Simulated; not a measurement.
In3Co in space group P4_2/mnm (No. 136; In on 4c, In on 8j, Co on 4f), r²SCAN (plane waves, PAW), all energies at zero smearing, with the estimated change up to a 700 eV cutoff added, with one set of potentials and settings (totals compare only within such a set). Cell of 16 atoms (12 In, 4 Co): -87868.959 eV.

```
element                             reference phase  E (eV/atom)
-------  ------------------------------------------  -----------
In                      I4/mmm, 1 atoms in the cell   -5611.8812
Co       Fm-3m, 1 atoms in the cell, spin-polarised   -5131.5563
```

Formation energy per atom, worked out: (-87868.959 − 12×(-5611.8812) − 4×(-5131.5563))/16 = -0.010 eV/atom (-1 kJ per mol of atoms), at 0 K, without zero-point energy or fitted corrections.

The first step of the workflow began from a Materials Project structure, measured or hypothetical; the Crystallography Open Database files this formula in space group No. 136, but the cells were not matched. Whether it is the stable phase at ambient conditions was not checked. The r²SCAN relaxation kept the symmetry of its start; its stability against distortions is not shown here. The run is not spin-polarised. The references are the lowest solids computed at this level, not always the standard phases.

Potentials: the earlier of the program's two PAW sets.
